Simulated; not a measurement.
CoGe:
```
CoGe
1.0
    5.76365     1.85647     0.00000
   -5.76365     1.85647     0.00000
   -0.80925     0.00000     4.79385
Co Ge
4 4
Direct
  0.00000   0.00000   0.00000
  0.00000   0.00000   0.50000
  0.80287   0.19713   0.67327
  0.19713   0.80287   0.32673
  0.81671   0.18329   0.18104
  0.18329   0.81671   0.81896
  0.57001   0.42999   0.28174
  0.42999   0.57001   0.71826
```

Relaxed with PBEsol.

Task: Decompose the optical modes at the zone centre into irreducible representations, and say which are infrared and Raman allowed.

Result: Point group 2/m: Γ_opt = 6Ag + 4Au + 3Bg + 8Bu. Infrared: Au, Bu. Raman: Ag, Bg.

Task: Assign frequencies (DFPT, plane-wave PAW PBEsol).

Result: Bu 117, Au 123, Bu 134, Ag 137, Bg 143, Ag 169, Bu 173, Au 184, Bg 194, Bu 198, Ag 198, Au 203, Ag 218, Ag 234, Bu 241, Ag 264, Bu 273, Bu 289, Bg 299, Au 335, Bu 359 cm⁻¹.

Subscripts of B labels follow the axes of the standard setting.

Space group C2/m. The first step of the workflow began from a Materials Project structure, measured or hypothetical; the Crystallography Open Database copy checked does not list it. Whether it is the stable phase at ambient conditions was not checked. The cell was relaxed with PBEsol under the symmetry of its start; of distortions, only those at the zone centre were tested. No spin polarisation was allowed. As this level gives no gap, phonon frequencies hold no LO–TO term and depend on the k-mesh and smearing (Fermi–Dirac, 0.1 eV here).

Potentials: the later of the program's two PAW sets.
